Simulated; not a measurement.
Input file for the unnamed code:

Unnamed-code input:
```yaml
crystal:
  lattice:
    - [5.2427610591, 0.0, 0.0]
    - [0.0, 5.1739673392, 0.0]
    - [-0.1859096149, 0.0, 7.6312012197]
  atoms:
    - { symbol: W, position: [0.7458943955, 0.2658911967, 0.7177344178] }
    - { symbol: W, position: [0.2541056045, 0.7341088033, 0.2822655822] }
    - { symbol: W, position: [0.2541056045, 0.7658911967, 0.7822655822] }
    - { symbol: W, position: [0.7458943955, 0.2341088033, 0.2177344178] }
    - { symbol: O, position: [0.4553932654, 0.038985108, 0.2219980858] }
    - { symbol: O, position: [0.5446067346, 0.961014892, 0.7780019142] }
    - { symbol: O, position: [0.5446067346, 0.538985108, 0.2780019142] }
    - { symbol: O, position: [0.4553932654, 0.461014892, 0.7219980858] }
    - { symbol: O, position: [0.2516870298, 0.6946928473, 0.0081859739] }
    - { symbol: O, position: [0.7483129702, 0.3053071527, 0.9918140261] }
    - { symbol: O, position: [0.7483129702, 0.1946928473, 0.4918140261] }
    - { symbol: O, position: [0.2516870298, 0.8053071527, 0.5081859739] }
    - { symbol: O, position: [0.0366525264, 0.0404306023, 0.778101319] }
    - { symbol: O, position: [0.9633474736, 0.9595693977, 0.221898681] }
    - { symbol: O, position: [0.9633474736, 0.5404306023, 0.721898681] }
    - { symbol: O, position: [0.0366525264, 0.4595693977, 0.278101319] }
kpoints:
  mp_grid: { grid: [5, 6, 4] }
hamiltonian:
  xc: lda
  pseudopotentials: { kind: paw }
scf:
  occupations: { method: fixed }
elastic: { mode: relaxed_ion, stencil: two_point, amplitude: 0.005, f_tol: 0.0005 }
```

Output (shortened):

```
Pseudopotentials: kind: paw
Pseudopotential: W, paw, valence charge 14
Pseudopotential: O, paw, valence charge 6
Functional definition: SPW92
Crystal: 16 atoms, lattice volume = 207.003 Å³
Basis set: ecut = 420 eV, 4049 PW (Γ)
Bands: 80, of which v1, the nominal top of the filled ones, is band 64 counted from 1 (63 counted from 0)
Symmetry: 4 space group operations
Space group: P21/c (ITA 14), of the structure as read, at distance tolerance 5.9e-5 Å
k-points: 44 of 120
PAW frozen core: W, regenerated for the run's functional, and the local potential with it
PAW frozen core: O, regenerated for the run's functional, and the local potential with it
Initial wavefunctions: pseudopotential atomic-orbital guess
Eigensolver: davidson
Functional: x = slater, c = lda
all-band conjugate gradients solve this SCF's bands
SCF 1 converged in 16 iterations: F = -47187.060874 eV  dr2 = 9.90e-15
relax step   1: F+E_penalty+E_count = -47187.06087379 eV  Δ(F+E_penalty+E_count) = +0.000e0 eV  max|allowed force component| = 1.959e-3 eV/Å  Δτ_max = 0.0000 Å  (16 SCF iters, accepted)
Crystal: 16 atoms, lattice volume = 207.003 Å³
Initial density: handed on by an earlier stage of this run
Initial wavefunctions: pseudopotential atomic-orbital guess (no wavefunctions were taken with the density)
SCF 2 converged in 12 iterations: F = -47187.060875 eV  dr2 = 2.16e-14
relax step   2: F+E_penalty+E_count = -47187.06087454 eV  Δ(F+E_penalty+E_count) = -7.549e-7 eV  max|allowed force component| = 1.772e-3 eV/Å  Δτ_max = 0.0001 Å  (12 SCF iters, accepted)
density extrapolation: transplant  |δρ|_rms = 5.536e-2 e/Å³  SAD shift = 1.328e-3 e/Å³
Crystal: 16 atoms, lattice volume = 207.003 Å³
Initial wavefunctions: those handed on with the density
SCF 3 converged in 11 iterations: F = -47187.060877 eV  dr2 = 3.86e-15
relax step   3: F+E_penalty+E_count = -47187.06087679 eV  Δ(F+E_penalty+E_count) = -2.251e-6 eV  max|allowed force component| = 2.396e-3 eV/Å  Δτ_max = 0.0007 Å  (11 SCF iters, accepted)
density extrapolation: transplant  |δρ|_rms = 5.536e-2 e/Å³  SAD shift = 4.950e-4 e/Å³
Crystal: 16 atoms, lattice volume = 207.003 Å³
SCF 4 converged in 10 iterations: F = -47187.060876 eV  dr2 = 9.47e-14
relax step   4: F+E_penalty+E_count = -47187.06087636 eV  Δ(F+E_penalty+E_count) = +4.333e-7 eV  max|allowed force component| = 5.236e-3 eV/Å  Δτ_max = 0.0003 Å  (10 SCF iters, rejected (line search))
density extrapolation: transplant  |δρ|_rms = 5.536e-2 e/Å³  SAD shift = 3.823e-4 e/Å³
Crystal: 16 atoms, lattice volume = 207.003 Å³
[...]
Stability not checked: this state was not tested for a lower state beside it, because too few of the mixer's solves of this state at the end of the SCF gave a …
Free energy (F): -47187.060877 eV
Harris-Foulkes:  -47187.060877 eV  (|F-HF|=4.37e-11)
Internal energy: -47187.060877 eV  (E = F + TS)
E sigma→0 (E₀):  -47187.060877 eV
Fermi energy:    6.274985 eV
--- Per-component energies (eV) ---
  E_band       = -1330.796295
  E_kinetic    = 3875.666880
  E_local      = -10252.000084  (includes V_loc(G=0)·N_el)
  E_nonlocal   = 613.802447
  E_hartree    = 3722.726093
  E_xc         = -1916.470125
  E_vxc        = -2056.171710  (∫ρ·V_xc dr)
  E_paw        = -35001.189637  (= ΣΔE_a)
  E_vpaw       = -957.576293  (= ΣTr[D̂ρ^β])
  E_aug_tail   = 0.030291  (compensation charges beyond the density's cutoff)
  E_ewald      = -8231.922411
  E_core_change = 2.295670  (= ΣΔE_core)
  E_smearing   =  0.000000  (= −TS)
  E_closure    = 0.000000  (closes the sum)
  Σ components = -47187.060877   (vs F -47187.060877, Δ=0.00e0)
--- Forces (eV/Å), atoms counted from 1 ---
  atom   1  W     -0.00038061     0.00001835    -0.00013321
  atom   2  W      0.00038061    -0.00001835     0.00013321
  atom   3  W      0.00038061     0.00001835     0.00013321
  atom   4  W     -0.00038061    -0.00001835    -0.00013321
  atom   5  O     -0.00008197     0.00000867    -0.00003076
  atom   6  O      0.00008197    -0.00000867     0.00003076
  atom   7  O      0.00008197     0.00000867     0.00003076
  atom   8  O     -0.00008197    -0.00000867    -0.00003076
  atom   9  O     -0.00013179     0.00008845    -0.00020850
  atom  10  O      0.00013179    -0.00008845     0.00020850
  atom  11  O      0.00013179     0.00008845     0.00020850
  atom  12  O     -0.00013179    -0.00008845    -0.00020850
  atom  13  O     -0.00000895     0.00031468    -0.00003892
  atom  14  O      0.00000895    -0.00031468     0.00003892
  atom  15  O      0.00000895     0.00031468     0.00003892
  atom  16  O     -0.00000895    -0.00031468    -0.00003892
  max |Σ_I F_I| component: 1.08e-19 eV/Å
--- Stress (GPa, compression-positive) ---
       -0.011457       0.000000       0.000954
        0.000000      -0.004755       0.000000
        0.000954       0.000000       0.026078
  P = ⅓ Tr σ = 0.0033 GPa (0.033 kbar)
  The stress holds the Pulay correction. Without it, at fixed plane waves, as pw.x and ABINIT print it: P = -0.9309 GPa
  The stress includes an estimate of the error left by incomplete SCF convergence (largest component  0.0000 GPa; it does not cover the PAW one-centre terms).
--- Band table (eV; the first three rows and the last of 44) ---
  k-point 0: bands = ["-67.8808", "-67.8804", "-67.8795", "-67.8791", "-32.2954", "-32.2799", "-32.2623", "-32.2567", "-32.2524", "-32.2364", "-32.2196", "-32.1989", "-32.1660", "-32.1629", "-32.1575", "-32.1490", "-11.7436", "-11.4289", "-10.8744", …
  k-point 1: bands = ["-67.8807", "-67.8805", "-67.8794", "-67.8792", "-32.2885", "-32.2710", "-32.2651", "-32.2562", "-32.2529", "-32.2331", "-32.2279", "-32.2065", "-32.1656", "-32.1633", "-32.1567", "-32.1508", "-11.6774", "-11.4588", "-10.8197", …
  k-point 2: bands = ["-67.8806", "-67.8806", "-67.8793", "-67.8793", "-32.2745", "-32.2745", "-32.2556", "-32.2556", "-32.2480", "-32.2480", "-32.2221", "-32.2221", "-32.1645", "-32.1645", "-32.1542", "-32.1542", "-11.5497", "-11.5497", "-10.8103", …
  k-point 43: bands = ["-67.8801", "-67.8801", "-67.8798", "-67.8798", "-32.2828", "-32.2828", "-32.2626", "-32.2626", "-32.2441", "-32.2441", "-32.2172", "-32.2172", "-32.1589", "-32.1589", "-32.1545", "-32.1545", "-11.2306", "-11.2306", "-11.0340", …
  band table: 80 of 80 bands, residual norms ≤ 1.0e-3 eV
--- Elastic constants: 6 strain directions × 2 members + reference (group order 4) ---
  dense FFT box of the reference and of every strained cell: 36×36×54
  strains applied: 11, 22, 33, 23, 13, 12; error gains …
  reference relaxed by the batch: 5 steps …
  largest displacement 8.3e-4 Å; the constants are those of the deck's cell at these positions:
  atoms:
    - { symbol: W, position: [0.7458977637894357, 0.2658361178307333, 0.7177667685449419] }
    - { symbol: W, position: [0.2541022362105642, 0.7341638821692666, 0.2822332314550581] }
    - { symbol: W, position: [0.2541022362105642, 0.7658361178307334, 0.7822332314550581] }
    - { symbol: W, position: [0.7458977637894358, 0.2341638821692667, 0.21776676854494184] }
    - { symbol: O, position: [0.45533979370058153, 0.039074490595909804, 0.22208042376852613] }
    - { symbol: O, position: [0.5446602062994185, 0.9609255094040902, 0.777919576231474] }
    - { symbol: O, position: [0.5446602062994185, 0.5390744905959097, 0.2779195762314738] }
    - { symbol: O, position: [0.4553397937005814, 0.4609255094040903, 0.7220804237685261] }
    - { symbol: O, position: [0.251698034160243, 0.6948399827698706, 0.008190382686030164] }
    - { symbol: O, position: [0.7483019658397569, 0.30516001723012937, 0.9918096173139698] }
    - { symbol: O, position: [0.7483019658397569, 0.19483998276987063, 0.4918096173139698] }
    - { symbol: O, position: [0.25169803416024306, 0.8051600172301292, 0.5081903826860301] }
    - { symbol: O, position: [0.03671833523498113, 0.04047521640900667, 0.7780206676808884] }
    - { symbol: O, position: [0.9632816647650189, 0.9595247835909935, 0.22197933231911154] }
    - { symbol: O, position: [0.9632816647650189, 0.5404752164090066, 0.7219793323191116] }
    - { symbol: O, position: [0.03671833523498113, 0.45952478359099336, 0.2780206676808884] }
  C = ∂σ_k/∂η_j (tension-positive GPa; Voigt order 11 22 33 23 13 12):
       138.035     -0.021     67.562      0.000    -25.001      0.000
         0.075    100.639      1.151      0.000    -27.407      0.000
        67.573      0.980    104.216      0.000    -22.084      0.000
         0.000      0.000      0.000     42.193      0.000     15.624
       -25.032    -27.361    -22.063      0.000     60.456      0.000
         0.000      0.000      0.000     15.470      0.000     68.023
  reference stress σ⁰ (GPa):      0.011      0.005     -0.026      0.000     -0.001      0.000
  moduli (Voigt/Reuss/Hill, GPa): K = 53.36/37.84/45.60   G = 52.42/41.96/47.19   E = 105.26   ν = 0.115
  mechanically stable: yes (min eigenvalue of sym C = 34.90 GPa)
  strain η (Voigt 11):  stress-route row diagonal C_11 = 138.04 GPa, energy-path curvature d²(F+E_count+ΔE)/dδ²/Ω₀ = 137.93 GPa
         δ    σ_11 (GPa)             F (eV)   n_scf  n_hpsi   n_pw
    -5.000e-3      -0.6799      -47187.0588973       2   25614   4056   relax 9 steps, max|allowed force component| 1.00e-4 eV/Å
     5.000e-3       0.7004      -47187.0584529       2   25558   4088   relax 9 steps, max|allowed force component| 3.88e-4 eV/Å
  strain η (Voigt 22):  stress-route row diagonal C_22 = 100.64 GPa, energy-path curvature d²(F+E_count+ΔE)/dδ²/Ω₀ = 100.71 GPa
         δ    σ_22 (GPa)             F (eV)   n_scf  n_hpsi   n_pw
    -5.000e-3      -0.5059      -47187.0593411       2   25630   4044   relax 9 steps, max|allowed force component| 1.60e-4 eV/Å
     5.000e-3       0.5005      -47187.0590035       2   25547   4092   relax 7 steps, max|allowed force component| 2.44e-4 eV/Å
  strain η (Voigt 33):  stress-route row diagonal C_33 = 104.22 GPa, energy-path curvature d²(F+E_count+ΔE)/dδ²/Ω₀ = 103.54 GPa
         δ    σ_33 (GPa)             F (eV)   n_scf  n_hpsi   n_pw
    -5.000e-3      -0.5296      -47187.0591597       2   25650   4050   relax 8 steps, max|allowed force component| 3.57e-4 eV/Å
     5.000e-3       0.5126      -47187.0591513       2   25591   4089   relax 8 steps, max|allowed force component| 3.38e-4 eV/Å
  strain η (Voigt 23):  stress-route row diagonal C_44 = 42.19 GPa, energy-path curvature d²(F+E_count+ΔE)/dδ²/Ω₀ = 42.18 GPa
         δ    σ_23 (GPa)             F (eV)   n_scf  n_hpsi   n_pw
    -5.000e-3      -0.2109      -47187.0601726       2   36129   4072   relax 8 steps, max|allowed force component| 2.17e-4 eV/Å
     5.000e-3       0.2110      -47187.0601727       2   36158   4072   relax 8 steps, max|allowed force component| 1.44e-4 eV/Å
  strain η (Voigt 13):  stress-route row diagonal C_55 = 60.46 GPa, energy-path curvature d²(F+E_count+ΔE)/dδ²/Ω₀ = 60.43 GPa
         δ    σ_13 (GPa)             F (eV)   n_scf  n_hpsi   n_pw
    -5.000e-3      -0.3024      -47187.0598152       2   25589   4078   relax 4 steps, max|allowed force component| 3.55e-4 eV/Å
     5.000e-3       0.3021      -47187.0600659       2   25606   4070   relax 3 steps, max|allowed force component| 3.23e-4 eV/Å
  strain η (Voigt 12):  stress-route row diagonal C_66 = 68.02 GPa, energy-path curvature d²(F+E_count+ΔE)/dδ²/Ω₀ = 67.76 GPa
         δ    σ_12 (GPa)             F (eV)   n_scf  n_hpsi   n_pw
    -5.000e-3      -0.3401      -47187.0597832       2   36153   4074   relax 11 steps, max|allowed force component| 2.69e-4 eV/Å
     5.000e-3       0.3402      -47187.0597832       2   36065   4074   relax 7 steps, max|allowed force component| 4.64e-4 eV/Å
```

Cost: around 110 core-minutes (rough) on shared cores.

Space group P2_1/c. The workflow started from a Materials Project entry (that database holds measured and hypothetical structures alike); the Crystallography Open Database files this formula in space group No. 14, but the cells were not matched. Its standing as an ambient phase is unchecked. The LDA relaxation kept the symmetry of its start; whether a distortion lowers the energy is not shown. No spin polarisation was allowed. No Hubbard U is applied. Scalar-relativistic: spin–orbit coupling is off unless named, which matters more the heavier the elements.

Potentials: the later of the program's two PAW sets.

The unnamed code is a plane-wave DFT program.
